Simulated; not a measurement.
Consider the following.

LaC (rock salt, Fm-3m), a = b = c = 5.3496 Å, α = β = γ = 90.00°; the cell used has 2 atoms.

This is the PBEsol-relaxed structure.

**Question.** All from the unnamed program at the PBEsol level (PAW), unless another level is named. Estimate the bulk modulus (Birch–Murnaghan fit).

**Answer.** 873 kbar.

**Question.** Next, the elastic constants (relaxed ions, GPa)?

**Answer.** C11 = 33.9, C12 = 116, C44 = 44.2.

The start of the workflow was typed in or built on a structure type; neither database checked (COD, Materials Project) lists it. Whether it is the stable phase at ambient conditions was not checked. Symmetry was held in the PBEsol relaxation. At this level the phase is dynamically unstable (imaginary phonons). Its formation energy is positive at this level, so the cell may be metastable or incomplete. As this level gives no gap, shear constants depend on the k-mesh and smearing (Fermi–Dirac, 0.1 eV here). On the denser mesh and wider smearing of the elastic run this cell carries a stress of 0.4 GPa. Spin–orbit coupling is left out wherever it is not named.

Potentials: the earlier of the program's two PAW sets. The files were generated under PBE; for other functionals the program regenerates the frozen cores, and for LDA and PBEsol the local potential too.
